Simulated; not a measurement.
Cu3Au (Cu3Au type, Pm-3m) under volume change, r²SCAN in a plane-wave PAW code, scaled uniformly.

```csv
V (Å³/atom),E − E(relaxed) (meV/atom),P (GPa)
11.858,64.9,19.54
12.249,26.9,11.78
12.640,6.3,5.33
13.031,0.0,0.00
13.422,5.5,-4.40
13.813,?,?
14.204,?,?
```

### Question
What belongs in the gaps?

### Answer

- 13.813, E − E(relaxed) (meV/atom): 20.8
- 13.813, P (GPa): -8.03
- 14.204, E − E(relaxed) (meV/atom): 44.2
- 14.204, P (GPa): -11.02

### Question
What does a third-order Birch–Murnaghan fit give for V₀, B₀ and B′?

### Answer
V₀ = 13.03 Å³/atom, B₀ = 161 GPa, B′ = 5.3.

The cell was relaxed with r²SCAN under the symmetry of its start. No spin polarisation was allowed. Scalar-relativistic: spin–orbit coupling is off unless named, which matters more the heavier the elements.

Potentials: the earlier of the program's two PAW sets. The files were generated under PBE; for other functionals the program regenerates the frozen cores, and for LDA and PBEsol the local potential too.
